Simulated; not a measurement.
Input file for the program:

Input:
```yaml
crystal:
  lattice:
    - [7.114938535, 0.0, 0.0]
    - [0.0, 7.114938535, 0.0]
    - [0.0, 0.0, 3.7024711872]
  atoms:
    - { symbol: Hf, position: [0.0, 0.0, 0.0] }
    - { symbol: Hf, position: [0.5, 0.5, 0.0] }
    - { symbol: Hf, position: [0.1700469918, 0.6700469918, 0.5] }
    - { symbol: Hf, position: [0.8299530082, 0.3299530082, 0.5] }
    - { symbol: Hf, position: [0.3299530082, 0.1700469918, 0.5] }
    - { symbol: Hf, position: [0.6700469918, 0.8299530082, 0.5] }
    - { symbol: Ge, position: [0.6306156259, 0.1306156259, 0.0] }
    - { symbol: Ge, position: [0.3693843741, 0.8693843741, 0.0] }
    - { symbol: Ge, position: [0.8693843741, 0.6306156259, 0.0] }
    - { symbol: Ge, position: [0.1306156259, 0.3693843741, 0.0] }
kpoints:
  mp_grid: { grid: [6, 6, 11] }
hamiltonian:
  xc: r2scan
  pseudopotentials: { kind: paw }
scf:
  occupations: { method: gaussian, width: 0.05 }
relax:
  f_tol: 0.01
  max_steps: 60
  cell: { stress_tol: 0.015 }
output: { eigenvalues: true }
```

Output (shortened):

```
Pseudopotential: Hf, paw, valence charge 26
Pseudopotential: Ge, paw, valence charge 14
Functional definition: r2SCAN
Crystal: 10 atoms, lattice volume = 187.428 Å³
Basis set: ecut = 500 eV, 4769 PW (Γ), exchange–correlation on 216×216×120 points (64 copies of the dense FFT grid, shifted against one another)
Bands: 128, of which v1, the nominal top of the filled ones, is band 106 counted from 1 (105 counted from 0)
Symmetry: 16 space group operations
Space group: P4/mbm (ITA 127), of the structure as read, at distance tolerance 5.7e-5 Å
k-points: 60 of 396
SCF iter   1: F=—  HF=-111617.510257 eV  |F-HF|=—  |Δ(HF+E_count)|=         —  Δρ=8.35e-3  dr2=8.62e-2  dr2_τ=1.69e-1  ethr=1.77e-3  ⟨swp⟩=4.0  Hψ=22053  notcnv=0  defer=102
preconditioner: auto → Kerker (q_TF=auto, 2.785 Å⁻¹)
SCF iter   2: F=—  HF=-111617.579926 eV  |F-HF|=—  |Δ(HF+E_count)|=   6.97e-2  Δρ=3.72e-3  dr2=3.08e-2  dr2_τ=5.19e-3  ethr=4.07e-5  ⟨swp⟩=2.0  Hψ=15611  notcnv=0  defer=949
SCF iter   3: F=—  HF=-111617.576497 eV  |F-HF|=—  |Δ(HF+E_count)|=   3.43e-3  Δρ=2.91e-3  dr2=1.69e-2  dr2_τ=7.69e-4  ethr=1.45e-5  ⟨swp⟩=2.0  Hψ=9630  notcnv=0  defer=949
SCF iter   4: F=—  HF=-111617.578509 eV  |F-HF|=—  |Δ(HF+E_count)|=   2.01e-3  Δρ=7.66e-4  dr2=1.40e-3  dr2_τ=6.69e-5  ethr=7.97e-6  ⟨swp⟩=2.0  Hψ=11648  notcnv=0  defer=949
SCF iter   5: F=—  HF=-111617.577832 eV  |F-HF|=—  |Δ(HF+E_count)|=   6.78e-4  Δρ=3.17e-4  dr2=1.65e-4  dr2_τ=5.13e-6  ethr=6.59e-7  ⟨swp⟩=2.0  Hψ=11745  notcnv=0  defer=949
SCF iter   6: F=—  HF=-111617.577828 eV  |F-HF|=—  |Δ(HF+E_count)|=   3.54e-6  Δρ=1.05e-4  dr2=3.66e-5  dr2_τ=1.25e-6  ethr=7.79e-8  ⟨swp⟩=2.0  Hψ=13094  notcnv=0  defer=949
SCF iter   7: F=—  HF=-111617.578128 eV  |F-HF|=—  |Δ(HF+E_count)|=   3.00e-4  Δρ=4.01e-5  dr2=4.66e-6  dr2_τ=2.78e-7  ethr=1.73e-8  ⟨swp⟩=2.0  Hψ=12768  notcnv=0  defer=949
SCF iter   8: F=—  HF=-111617.578127 eV  |F-HF|=—  |Δ(HF+E_count)|=   6.03e-7  Δρ=2.18e-5  dr2=1.66e-6  dr2_τ=1.21e-7  ethr=2.20e-9  ⟨swp⟩=2.0  Hψ=12858  notcnv=0  defer=949
SCF iter  10: F=-111617.578127 eV  HF=-111617.578127 eV  |F-HF|=7.13e-10  |Δ(HF+E_count)|=   3.29e-8  Δρ=1.81e-6  dr2=7.09e-9  dr2_τ=2.87e-10  ethr=4.72e-11  ⟨swp⟩=8.8  Hψ=33618  notcnv=0
SCF 1 converged in 10 iterations: F = -111617.578127 eV  dr2 = 7.09e-9
relax step   1: F+E_penalty+E_count = -111617.57812707 eV  Δ(F+E_penalty+E_count) = +0.000e0 eV  max|allowed force component| = 1.192e-2 eV/Å  Δτ_max = 0.0000 Å  P = +0.028 GPa  Ω = 187.428 Å³  (10 SCF iters, dr2 threshold 1.00e-7 eV, accepted)
Crystal: 10 atoms, lattice volume = 187.533 Å³
iter 1 solved again at ethr=1.00e-6 eV; its pass at ethr=3.10e-3 eV (dr2=2.13e-3 eV) is discarded
SCF iter   1: F=—  HF=-111617.571822 eV  |F-HF|=—  |Δ(HF+E_count)|=         —  Δρ=6.86e-4  dr2=2.09e-3  dr2_τ=1.15e-2  ethr=1.00e-6  ⟨swp⟩=2.1  Hψ=23590  notcnv=0
preconditioner: auto → Kerker (q_TF=auto, 2.785 Å⁻¹)
SCF iter   2: F=—  HF=-111617.577752 eV  |F-HF|=—  |Δ(HF+E_count)|=   5.93e-3  Δρ=3.86e-4  dr2=6.63e-4  dr2_τ=7.11e-6  ethr=9.84e-7  ⟨swp⟩=2.0  Hψ=14041  notcnv=0
SCF iter   3: F=—  HF=-111617.577647 eV  |F-HF|=—  |Δ(HF+E_count)|=   1.05e-4  Δρ=1.11e-4  dr2=6.17e-5  dr2_τ=2.02e-6  ethr=3.13e-7  ⟨swp⟩=2.0  Hψ=8698  notcnv=0
SCF iter   4: F=—  HF=-111617.577623 eV  |F-HF|=—  |Δ(HF+E_count)|=   2.40e-5  Δρ=6.69e-5  dr2=1.16e-5  dr2_τ=6.07e-7  ethr=2.91e-8  ⟨swp⟩=2.0  Hψ=13798  notcnv=0
SCF iter   5: F=—  HF=-111617.577917 eV  |F-HF|=—  |Δ(HF+E_count)|=   2.94e-4  Δρ=4.31e-5  dr2=3.75e-6  dr2_τ=2.56e-7  ethr=5.46e-9  ⟨swp⟩=2.0  Hψ=13783  notcnv=0
SCF iter   6: F=—  HF=-111617.577917 eV  |F-HF|=—  |Δ(HF+E_count)|=   2.22e-7  Δρ=9.36e-6  dr2=2.34e-7  dr2_τ=8.75e-9  ethr=1.77e-9  ⟨swp⟩=2.0  Hψ=9722  notcnv=0
SCF iter   7: F=—  HF=-111617.577917 eV  |F-HF|=—  |Δ(HF+E_count)|=   3.16e-8  Δρ=5.37e-6  dr2=7.79e-8  dr2_τ=1.69e-9  ethr=1.11e-10  ⟨swp⟩=2.0  Hψ=13800  notcnv=0
SCF iter   8: F=-111617.577917 eV  HF=-111617.577917 eV  |F-HF|=4.90e-9  |Δ(HF+E_count)|=   5.70e-9  Δρ=2.27e-6  dr2=9.77e-9  dr2_τ=5.17e-10  ethr=1.33e-11  ⟨swp⟩=4.4  Hψ=27708  notcnv=0
SCF 2 converged in 8 iterations: F = -111617.577917 eV  dr2 = 9.77e-9
relax step   2: F+E_penalty+E_count = -111617.57791720 eV  Δ(F+E_penalty+E_count) = +2.099e-4 eV  max|allowed force component| = 2.259e-2 eV/Å  Δτ_max = 0.0058 Å  P = +0.003 GPa  Ω = 187.533 Å³  energy of the carried Pulay correction = -2.104e-5 eV  (8 SCF …
Crystal: 10 atoms, lattice volume = 187.495 Å³
iter 1 solved again at ethr=3.83e-7 eV; its pass at ethr=3.10e-3 eV (dr2=8.11e-4 eV) is discarded
SCF iter   1: F=—  HF=-111617.575761 eV  |F-HF|=—  |Δ(HF+E_count)|=         —  Δρ=4.21e-4  dr2=7.95e-4  dr2_τ=4.34e-3  ethr=3.83e-7  ⟨swp⟩=2.0  Hψ=23576  notcnv=0
preconditioner: auto → Kerker (q_TF=auto, 2.785 Å⁻¹)
SCF iter   2: F=—  HF=-111617.577996 eV  |F-HF|=—  |Δ(HF+E_count)|=   2.23e-3  Δρ=2.33e-4  dr2=2.41e-4  dr2_τ=2.78e-6  ethr=3.75e-7  ⟨swp⟩=2.0  Hψ=14041  notcnv=0
SCF iter   3: F=—  HF=-111617.577948 eV  |F-HF|=—  |Δ(HF+E_count)|=   4.83e-5  Δρ=6.87e-5  dr2=2.41e-5  dr2_τ=7.99e-7  ethr=1.14e-7  ⟨swp⟩=2.0  Hψ=8704  notcnv=0
SCF iter   4: F=—  HF=-111617.577950 eV  |F-HF|=—  |Δ(HF+E_count)|=   2.22e-6  Δρ=4.04e-5  dr2=4.37e-6  dr2_τ=2.13e-7  ethr=1.14e-8  ⟨swp⟩=2.0  Hψ=13796  notcnv=0
SCF iter   5: F=—  HF=-111617.578246 eV  |F-HF|=—  |Δ(HF+E_count)|=   2.96e-4  Δρ=2.60e-5  dr2=1.38e-6  dr2_τ=9.11e-8  ethr=2.06e-9  ⟨swp⟩=2.0  Hψ=13796  notcnv=0
SCF iter   6: F=—  HF=-111617.578246 eV  |F-HF|=—  |Δ(HF+E_count)|=   7.32e-8  Δρ=5.44e-6  dr2=7.83e-8  dr2_τ=2.95e-9  ethr=6.50e-10  ⟨swp⟩=2.0  Hψ=9723  notcnv=0
SCF iter   7: F=—  HF=-111617.578246 eV  |F-HF|=—  |Δ(HF+E_count)|=   1.01e-8  Δρ=3.19e-6  dr2=2.80e-8  dr2_τ=5.96e-10  ethr=3.69e-11  ⟨swp⟩=2.0  Hψ=13797  notcnv=0
SCF iter   8: F=—  HF=-111617.578246 eV  |F-HF|=—  |Δ(HF+E_count)|=   1.79e-9  Δρ=1.32e-6  dr2=3.49e-9  dr2_τ=1.96e-10  ethr=1.32e-11  ⟨swp⟩=2.0  Hψ=13792  notcnv=0
SCF iter  12: F=-111617.578246 eV  HF=-111617.578246 eV  |F-HF|=2.91e-11  |Δ(HF+E_count)|=    0.00e0  Δρ=2.55e-8  dr2=1.28e-12  dr2_τ=5.34e-14  ethr=1.00e-12  ⟨swp⟩=5.1  Hψ=33273  notcnv=0
SCF 3 converged in 12 iterations: F = -111617.578246 eV  dr2 = 1.28e-12
relax step   3: F+E_penalty+E_count = -111617.57824606 eV  Δ(F+E_penalty+E_count) = -1.190e-4 eV  max|allowed force component| = 1.462e-3 eV/Å  Δτ_max = 0.0022 Å  P = -0.002 GPa  Ω = 187.495 Å³  energy of the carried Pulay correction = -1.353e-5 eV  (12 SCF iters, accepted)
Crystal: 10 atoms, lattice volume = 187.495 Å³
iter 1 solved again at ethr=1.66e-8 eV; its pass at ethr=3.10e-3 eV (dr2=3.52e-5 eV) is discarded
SCF iter   1: F=—  HF=-111617.577958 eV  |F-HF|=—  |Δ(HF+E_count)|=         —  Δρ=7.09e-7  dr2=1.61e-10  dr2_τ=6.47e-10  ethr=1.66e-8  ⟨swp⟩=3.2  Hψ=45149  notcnv=0
preconditioner: auto → Kerker (q_TF=auto, 2.785 Å⁻¹)
SCF iter   2: F=—  HF=-111617.578259 eV  |F-HF|=—  |Δ(HF+E_count)|=   3.01e-4  Δρ=3.89e-7  dr2=6.39e-11  dr2_τ=3.35e-11  ethr=1.00e-12  ⟨swp⟩=3.0  Hψ=20400  notcnv=0
SCF iter   3: F=—  HF=-111617.578259 eV  |F-HF|=—  |Δ(HF+E_count)|=  1.31e-10  Δρ=2.02e-7  dr2=1.82e-11  dr2_τ=4.79e-12  ethr=1.00e-12  ⟨swp⟩=1.0  Hψ=7680  notcnv=0
SCF iter   4: F=—  HF=-111617.578259 eV  |F-HF|=—  |Δ(HF+E_count)|=  4.37e-11  Δρ=4.71e-8  dr2=3.36e-12  dr2_τ=3.64e-13  ethr=1.00e-12  ⟨swp⟩=5.2  Hψ=33473  notcnv=0
SCF iter   5: F=-111617.578259 eV  HF=-111617.578259 eV  |F-HF|=1.46e-11  |Δ(HF+E_count)|=    0.00e0  Δρ=1.54e-8  dr2=5.15e-13  dr2_τ=2.37e-14  ethr=1.00e-12  ⟨swp⟩=5.0  Hψ=29409  notcnv=0
SCF 4 converged in 5 iterations: F = -111617.578259 eV  dr2 = 5.15e-13
relax step   4: F+E_penalty+E_count = -111617.57825900 eV  Δ(F+E_penalty+E_count) = -1.294e-5 eV  max|allowed force component| = 1.462e-3 eV/Å  Δτ_max = 0.0000 Å  P = -0.002 GPa  Ω = 187.495 Å³  stress off target by 2.45e-3 GPa  SCF on the basis re-selected …
basis re-selected at this cell: Δ(F+E_penalty+E_count) = -1.294e-5 eV, ΔP = +0.000 GPa vs the last step
the relaxation is at rest under the 16 symmetry operations that the run kept from its start: a minimum is not shown …
SCF converged after 5 iterations
Stability not checked: this state was not tested for a lower state beside it, because too few of the mixer's solves of this state at the end of the SCF gave a …
Free energy (F): -111617.578259 eV
Harris-Foulkes:  -111617.578259 eV  (|F-HF|=1.46e-11)
Internal energy: -111617.568688 eV  (E = F + TS)
E sigma→0 (E₀):  -111617.573473 eV
Entropy (-TS):   -0.009571 eV (-0.957 meV/atom)
Fermi energy:    18.589837 eV
--- Per-component energies (eV) ---
  E_band       = -103.543872
  E_kinetic    = 2993.524931
  E_local      = -38077.012654  (includes V_loc(G=0)·N_el)
  E_nonlocal   = -5812.285744
  E_hartree    = 17747.549833
  E_xc         = -1981.335313
  E_vxc        = -2038.615953  (∫ρ·V_xc dr)
  E_paw        = -49845.547401  (= ΣΔE_a)
  E_vpaw       = 7233.578794  (= ΣTr[D̂ρ^β])
  E_aug_tail   = 0.000062  (compensation charges beyond the density's cutoff)
  E_vtau       = 102.167133  (kinetic-family band-sum trace: ∫τ·v_τ [+ j·A + Jᵃ·Aᵃ] dr)
  E_ewald      = -36640.048471
  E_core_change = -2.413932  (= ΣΔE_core)
  E_smearing   = -0.009571  (= −TS)
  E_closure    =  0.000000  (closes the sum)
  Σ components = -111617.578259   (vs F -111617.578259, Δ=0.00e0)
  [band-id]    e_kinetic+e_local+e_nonlocal+2·e_hartree+e_vxc+e_vpaw+e_augmentation_tail+e_vtau = -103.543765   (vs E_band -103.543872, Δ=1.07e-4)
--- Forces (eV/Å), atoms counted from 1 ---
  atom   1  Hf     0.00000000     0.00000000     0.00000000
  atom   2  Hf     0.00000000     0.00000000     0.00000000
  atom   3  Hf     0.00030076     0.00030076     0.00000000
  atom   4  Hf    -0.00030076    -0.00030076     0.00000000
  atom   5  Hf    -0.00030076     0.00030076     0.00000000
  atom   6  Hf     0.00030076    -0.00030076     0.00000000
  atom   7  Ge     0.00146178     0.00146178     0.00000000
  atom   8  Ge    -0.00146178    -0.00146178     0.00000000
  atom   9  Ge    -0.00146178     0.00146178     0.00000000
  atom  10  Ge     0.00146178    -0.00146178     0.00000000
  max |Σ_I F_I| component: 1.39e-17 eV/Å
--- Stress (GPa, compression-positive) ---
       -0.002446       0.000000       0.000000
        0.000000      -0.002446       0.000000
        0.000000       0.000000       0.000160
  P = ⅓ Tr σ = -0.0016 GPa (-0.016 kbar)
--- Band table (eV; the first three rows and the last of 60) ---
  k-point 0: bands = ["-45.0421", "-45.0355", "-45.0336", "-45.0336", "-44.7306", "-44.7286", "-13.2227", "-13.1838", "-13.1838", "-13.1319", "-13.1260", "-13.0846", "-13.0787", "-13.0787", "-13.0430", "-13.0430", "-13.0154", "-12.9358", "-12.8053", …
  k-point 1: bands = ["-45.0417", "-45.0353", "-45.0334", "-45.0334", "-44.7304", "-44.7286", "-13.2207", "-13.1761", "-13.1761", "-13.1414", "-13.1239", "-13.0998", "-13.0998", "-13.0928", "-13.0365", "-13.0365", "-13.0275", "-12.9350", "-12.7955", …
  k-point 2: bands = ["-45.0407", "-45.0348", "-45.0329", "-45.0329", "-44.7299", "-44.7285", "-13.2152", "-13.1655", "-13.1655", "-13.1607", "-13.1332", "-13.1332", "-13.1249", "-13.1150", "-13.0583", "-13.0260", "-13.0260", "-12.9328", "-12.7736", …
  k-point 59: bands = ["-45.0352", "-45.0352", "-45.0311", "-45.0311", "-44.7282", "-44.7282", "-13.2880", "-13.2880", "-13.1839", "-13.1839", "-13.1599", "-13.1599", "-13.1070", "-13.1070", "-13.0055", "-13.0055", "-12.9728", "-12.9728", "-12.8098", …
--- Relaxed structure (3 steps of the walk, 2 accepted, 1 SCFs on fresh bases) ---
  F+E_penalty+E_count = -111617.57825900 eV   max|allowed force component| = 1.462e-3 eV/Å   (the final SCF, on the basis selected at the relaxed cell)
  cell:  # Å, volume = 187.4951 Å³
    - [7.113698215645372, 0.0, 0.0]
    - [0.0, 7.113698215645372, 0.0]
    - [0.0, 0.0, 3.705092993219715]
  atoms:
    - { symbol: Hf, position: [0.0, 0.0, 0.0] }
    - { symbol: Hf, position: [0.5, 0.5, 0.0] }
    - { symbol: Hf, position: [0.1698237639938422, 0.6698237639938421, 0.5] }
    - { symbol: Hf, position: [0.8301762360061578, 0.33017623600615775, 0.5] }
    - { symbol: Hf, position: [0.33017623600615775, 0.1698237639938422, 0.5] }
    - { symbol: Hf, position: [0.6698237639938421, 0.8301762360061578, 0.5] }
    - { symbol: Ge, position: [0.6307275358525802, 0.13072753585258023, 0.0] }
    - { symbol: Ge, position: [0.36927246414741977, 0.8692724641474198, 0.0] }
    - { symbol: Ge, position: [0.8692724641474198, 0.6307275358525802, 0.0] }
    - { symbol: Ge, position: [0.13072753585258023, 0.36927246414741977, 0.0] }
```

Cost: roughly 15 core-minutes on shared cores.

The workflow started from a Materials Project entry (that database holds measured and hypothetical structures alike); the Crystallography Open Database copy checked does not list it. Its standing as an ambient phase is unchecked. Symmetry was held in the r²SCAN relaxation; its stability against distortions is not shown here. The run is not spin-polarised. Scalar-relativistic: spin–orbit coupling is off unless named, which matters more the heavier the elements.

Potentials: the later of the program's two PAW sets.

The program is a plane-wave DFT code.
